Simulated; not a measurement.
Input:

Input:
```yaml
crystal:
  lattice:
    - [7.8223299512, -2.9158018437, 0.0]
    - [7.8223299512, 2.9158018437, 0.0]
    - [0.0, 0.0, 5.5655810477]
  atoms:
    - { symbol: Li, position: [0.7498648154, 0.2501351846, 0.0051257996] }
    - { symbol: Li, position: [0.2501351846, 0.7498648154, 0.9948742004] }
    - { symbol: Li, position: [0.7501351846, 0.2498648154, 0.5051257996] }
    - { symbol: Li, position: [0.2498648154, 0.7501351846, 0.4948742004] }
    - { symbol: Li, position: [0.069656774, 0.2521835013, 0.2502414857] }
    - { symbol: Li, position: [0.930343226, 0.7478164987, 0.7497585143] }
    - { symbol: Li, position: [0.430343226, 0.2478164987, 0.7502414857] }
    - { symbol: Li, position: [0.569656774, 0.7521835013, 0.2497585143] }
    - { symbol: Li, position: [0.2521835013, 0.069656774, 0.7497585143] }
    - { symbol: Li, position: [0.7478164987, 0.930343226, 0.2502414857] }
    - { symbol: Li, position: [0.2478164987, 0.430343226, 0.2497585143] }
    - { symbol: Li, position: [0.7521835013, 0.569656774, 0.7502414857] }
kpoints:
  mp_grid: { grid: [8, 8, 8] }
hamiltonian:
  xc: r2scan
  pseudopotentials: { kind: paw }
scf:
  occupations: { method: gaussian, width: 0.1 }
relax:
  f_tol: 0.002
  max_steps: 60
  cell: { stress_tol: 0.008 }
output: { eigenvalues: true }
```

Output (shortened):

```
Pseudopotential: Li, paw, valence charge 3
Functional definition: r2SCAN
Crystal: 12 atoms, lattice volume = 253.884 Å³
Basis set: ecut = 500 eV, 6435 PW (Γ), exchange–correlation on 256×256×180 points (64 copies of the dense FFT grid, shifted against one another)
Bands: 30, of which v1, the nominal top of the filled ones, is band 18 counted from 1 (17 counted from 0)
Symmetry: 8 space group operations
Space group: Cmce (ITA 64), of the structure as read, at distance tolerance 6.3e-5 Å
k-points: 105 of 512
SCF 1 converged in 6 iterations: F = -2461.106334 eV  dr2 = 1.64e-8
relax step   1: F+E_penalty+E_count = -2461.10633378 eV  Δ(F+E_penalty+E_count) = +0.000e0 eV  max|allowed force component| = 2.374e-3 eV/Å  Δτ_max = 0.0000 Å  P = -0.031 GPa  Ω = 253.884 Å³  (6 SCF iters, dr2 threshold 1.00e-7 eV, accepted)
Crystal: 12 atoms, lattice volume = 253.445 Å³
Basis set: ecut = 500 eV, 6415 PW (Γ), exchange–correlation on 256×256×180 points (64 copies of the dense FFT grid, shifted against one another)
the search or the solves at the SCF's close seem to have found levels that the self-consistency loop had missed (the run counts 1) …
SCF 2 converged in 5 iterations: F = -2461.106933 eV  dr2 = 1.96e-8
relax step   2: F+E_penalty+E_count = -2461.10693259 eV  Δ(F+E_penalty+E_count) = -5.988e-4 eV  max|allowed force component| = 1.687e-3 eV/Å  Δτ_max = 0.0030 Å  P = -0.007 GPa  Ω = 253.445 Å³  energy of the carried Pulay correction = +1.124e-5 eV  (5 SCF …
Crystal: 12 atoms, lattice volume = 253.214 Å³
Basis set: ecut = 500 eV, 6407 PW (Γ), exchange–correlation on 256×256×180 points (64 copies of the dense FFT grid, shifted against one another)
SCF 3 converged in 5 iterations: F = -2461.107075 eV  dr2 = 2.35e-9
relax step   3: F+E_penalty+E_count = -2461.10707524 eV  Δ(F+E_penalty+E_count) = -1.427e-4 eV  max|allowed force component| = 2.280e-3 eV/Å  Δτ_max = 0.0064 Å  P = +0.003 GPa  Ω = 253.214 Å³  energy of the carried Pulay correction = +1.717e-5 eV  (5 SCF …
Crystal: 12 atoms, lattice volume = 253.343 Å³
SCF 4 converged in 7 iterations: F = -2461.107115 eV  dr2 = 2.43e-10
relax step   4: F+E_penalty+E_count = -2461.10711496 eV  Δ(F+E_penalty+E_count) = -3.973e-5 eV  max|allowed force component| = 6.567e-4 eV/Å  Δτ_max = 0.0065 Å  P = -0.001 GPa  Ω = 253.343 Å³  energy of the carried Pulay correction = +1.387e-5 eV  (7 SCF …
Crystal: 12 atoms, lattice volume = 253.364 Å³
SCF 5 converged in 7 iterations: F = -2461.107122 eV  dr2 = 2.38e-13
relax step   5: F+E_penalty+E_count = -2461.10712244 eV  Δ(F+E_penalty+E_count) = -7.476e-6 eV  max|allowed force component| = 5.104e-4 eV/Å  Δτ_max = 0.0039 Å  P = -0.002 GPa  Ω = 253.364 Å³  energy of the carried Pulay correction = +1.333e-5 eV  (7 SCF iters, accepted)
Crystal: 12 atoms, lattice volume = 253.375 Å³
SCF 6 converged in 8 iterations: F = -2461.107134 eV  dr2 = 1.03e-12
relax step   6: F+E_penalty+E_count = -2461.10713361 eV  Δ(F+E_penalty+E_count) = -1.118e-5 eV  max|allowed force component| = 1.100e-3 eV/Å  Δτ_max = 0.0095 Å  P = -0.003 GPa  Ω = 253.375 Å³  energy of the carried Pulay correction = +1.304e-5 eV  (8 SCF iters, accepted)
Crystal: 12 atoms, lattice volume = 253.360 Å³
SCF 7 converged in 7 iterations: F = -2461.107137 eV  dr2 = 1.62e-12
relax step   7: F+E_penalty+E_count = -2461.10713698 eV  Δ(F+E_penalty+E_count) = -3.363e-6 eV  max|allowed force component| = 4.546e-4 eV/Å  Δτ_max = 0.0036 Å  P = -0.002 GPa  Ω = 253.360 Å³  energy of the carried Pulay correction = +1.344e-5 eV  (7 SCF iters, accepted)
Crystal: 12 atoms, lattice volume = 253.360 Å³
the search or the solves at the SCF's close seem to have found levels that the self-consistency loop had missed (the run counts 1) …
SCF 8 converged in 5 iterations: F = -2461.107124 eV  dr2 = 7.22e-13
relax step   8: F+E_penalty+E_count = -2461.10712357 eV  Δ(F+E_penalty+E_count) = +1.340e-5 eV  max|allowed force component| = 4.543e-4 eV/Å  Δτ_max = 0.0000 Å  P = -0.002 GPa  Ω = 253.360 Å³  stress off target by 2.38e-3 GPa  SCF on the basis re-selected at …
SCF converged after 5 iterations
Stability not checked: this state was not tested for a lower state beside it, because too few of the mixer's solves of this state at the end of the SCF gave a …
Free energy (F): -2461.107124 eV
Harris-Foulkes:  -2461.107124 eV  (|F-HF|=9.09e-13)
Internal energy: -2461.079399 eV  (E = F + TS)
E sigma→0 (E₀):  -2461.093262 eV
Entropy (-TS):   -0.027724 eV (-2.310 meV/atom)
Fermi energy:    0.910846 eV
--- Per-component energies (eV) ---
  E_band       = -1141.823084
  E_kinetic    = 253.420496
  E_local      = -1612.787330  (includes V_loc(G=0)·N_el)
  E_nonlocal   = -399.934496
  E_hartree    = 480.742898
  E_xc         = -115.019157
  E_vxc        = -163.850210  (∫ρ·V_xc dr)
  E_paw        = -261.813155  (= ΣΔE_a)
  E_vpaw       = -190.063273  (= ΣTr[D̂ρ^β])
  E_aug_tail   = -0.001214  (compensation charges beyond the density's cutoff)
  E_vtau       = 9.907142  (kinetic-family band-sum trace: ∫τ·v_τ [+ j·A + Jᵃ·Aᵃ] dr)
  E_ewald      = -805.687442
  E_smearing   = -0.027724  (= −TS)
  E_closure    =  0.000000  (closes the sum)
  Σ components = -2461.107124   (vs F -2461.107124, Δ=0.00e0)
--- Forces (eV/Å), atoms counted from 1 ---
  atom   1  Li     0.00000000     0.00045428    -0.00001613
  atom   2  Li     0.00000000    -0.00045428     0.00001613
  atom   3  Li     0.00000000    -0.00045428    -0.00001613
  atom   4  Li     0.00000000     0.00045428     0.00001613
  atom   5  Li     0.00018214     0.00010038     0.00007834
  atom   6  Li    -0.00018214    -0.00010038    -0.00007834
  atom   7  Li    -0.00018214    -0.00010038     0.00007834
  atom   8  Li     0.00018214     0.00010038    -0.00007834
  atom   9  Li     0.00018214    -0.00010038    -0.00007834
  atom  10  Li    -0.00018214     0.00010038     0.00007834
  atom  11  Li    -0.00018214     0.00010038    -0.00007834
  atom  12  Li     0.00018214    -0.00010038     0.00007834
  max |Σ_I F_I| component: 1.08e-19 eV/Å
--- Stress (GPa, compression-positive) ---
       -0.001586       0.000000       0.000000
        0.000000      -0.001720       0.000000
        0.000000       0.000000      -0.002381
  P = ⅓ Tr σ = -0.0019 GPa (-0.019 kbar)
--- Band table (eV; the first three rows and the last of 105) ---
  k-point 0: bands = ["-47.3444", "-47.3351", "-47.3334", "-47.3313", "-47.3250", "-47.3249", "-47.3229", "-47.3170", "-47.2346", "-47.2239", "-47.2178", "-47.2078", "-2.9169", "-0.9073", "-0.8749", "0.6546", "0.6807", "0.8246", "0.9871", "1.7674", "1.8127", …
  k-point 1: bands = ["-47.3440", "-47.3347", "-47.3338", "-47.3311", "-47.3253", "-47.3252", "-47.3227", "-47.3172", "-47.2339", "-47.2233", "-47.2184", "-47.2084", "-2.8544", "-0.8417", "-0.8077", "0.0437", "0.7270", "0.8746", "1.3712", "1.8115", "1.8129", …
  k-point 2: bands = ["-47.3428", "-47.3350", "-47.3336", "-47.3304", "-47.3264", "-47.3259", "-47.3220", "-47.3178", "-47.2321", "-47.2216", "-47.2203", "-47.2101", "-2.6671", "-0.7045", "-0.6456", "-0.6074", "0.9423", "1.0189", "1.2131", "1.3113", "1.7865", …
  k-point 104: bands = ["-47.3387", "-47.3387", "-47.3302", "-47.3302", "-47.3282", "-47.3282", "-47.3198", "-47.3198", "-47.2262", "-47.2262", "-47.2159", "-47.2159", "-1.4640", "-1.4640", "-1.3331", "-1.3331", "1.0946", "1.0946", "2.0043", "2.0043", …
--- Relaxed structure (7 steps of the walk, 7 accepted, 1 SCFs on fresh bases) ---
  F+E_penalty+E_count = -2461.10712357 eV   max|allowed force component| = 4.543e-4 eV/Å   (the final SCF, on the basis selected at the relaxed cell)
  cell:  # Å, volume = 253.3596 Å³
    - [7.7802517295923455, -2.918050547020283, 0.0]
    - [7.7802517295923455, 2.918050547020283, 0.0]
    - [0.0, 0.0, 5.579828649841931]
  atoms:
    - { symbol: Li, position: [0.7500328409384686, 0.24996715906153133, -7.031464981612167e-5] }
    - { symbol: Li, position: [0.24996715906153133, 0.7500328409384686, 1.000070314649816] }
    - { symbol: Li, position: [0.7499671590615313, 0.2500328409384685, 0.4999296853501839] }
    - { symbol: Li, position: [0.2500328409384685, 0.7499671590615313, 0.5000703146498162] }
    - { symbol: Li, position: [0.07128387991611654, 0.2500852858942919, 0.2499932689200238] }
    - { symbol: Li, position: [0.9287161200838834, 0.7499147141057079, 0.7500067310799761] }
    - { symbol: Li, position: [0.4287161200838835, 0.249914714105708, 0.7499932689200242] }
    - { symbol: Li, position: [0.5712838799161165, 0.7500852858942918, 0.2500067310799763] }
    - { symbol: Li, position: [0.2500852858942919, 0.07128387991611654, 0.7500067310799761] }
    - { symbol: Li, position: [0.7499147141057079, 0.9287161200838834, 0.2499932689200238] }
    - { symbol: Li, position: [0.249914714105708, 0.4287161200838835, 0.2500067310799763] }
    - { symbol: Li, position: [0.7500852858942918, 0.5712838799161165, 0.7499932689200242] }
```

Cost: around 12 core-minutes (rough) on shared cores.

Space group: Cmce as read, at the tight tolerance of the log; the relaxed structure is Pmma at a looser tolerance. The first step of the workflow began from a Materials Project structure, measured or hypothetical; the Crystallography Open Database copy checked does not list it. It is not the phase usual at ambient conditions (space group No. 229). Symmetry was held in the r²SCAN relaxation; whether a distortion lowers the energy is not shown. Point labels and valley counts follow the cell and symmetry of the run, lower than the named group.

Potentials: the later of the program's two PAW sets.

The program is a plane-wave DFT code.
